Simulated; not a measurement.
Input and command of a plane-wave DFT calculation:

```yaml
crystal:
  lattice:
    - [-4.602236826, 4.602236826, 0.0]
    - [0.0, 4.602236826, -4.602236826]
    - [-4.602236826, 0.0, -4.602236826]
  atoms:
    - { symbol: Li, position: [0.5, 0.5, 0.5] }
    - { symbol: Li, position: [1.0, 0.0, 1.0] }
    - { symbol: As, position: [0.0, 0.0, 0.5] }
    - { symbol: Sb, position: [0.5, 0.5, 0.0] }
    - { symbol: Sb, position: [0.0, 0.5, 0.0] }
    - { symbol: Sb, position: [0.5, 0.0, 0.5] }
    - { symbol: Sb, position: [0.0, 0.5, 0.5] }
    - { symbol: Sb, position: [0.5, 0.0, 0.0] }
basis:
  ecutwfc: 420
kpoints:
  mp_grid: { grid: [8, 8, 8] }
hamiltonian:
  xc: pbe
scf:
  occupations: { method: gaussian, width: 0.1 }
output:
  forces: true
  stress: true
  eigenvalues: true
relax:
  adjacent_minimum: "off"
  f_tol: 0.015
  max_steps: 60
  cell: { stress_tol: 0.15 }
```

```bash
dft run input.yaml --threads 1 --pin off --max-ram 2560MiB --backend cpu --events-out ev --progress --plain --runs-dir out
```

Processor: Intel(R) Xeon(R) Platinum 8259CL CPU @ 2.50GHz (Skylake/Cascade Lake), 1 thread, on a host shared with other jobs.

How long does it run, and how much memory does it take?

About 3.5 min on 1 thread of Intel(R) Xeon(R) Platinum 8259CL CPU @ 2.50GHz (Skylake/Cascade Lake) (shared host), peak memory 0.86 GiB. It solves 58 bands at 59 k points (the mesh reduced by the symmetry that the task leaves, which can be less than the crystal's) with about 3799 plane waves (on the last cell), in 38 SCF iterations over 6 ionic steps.
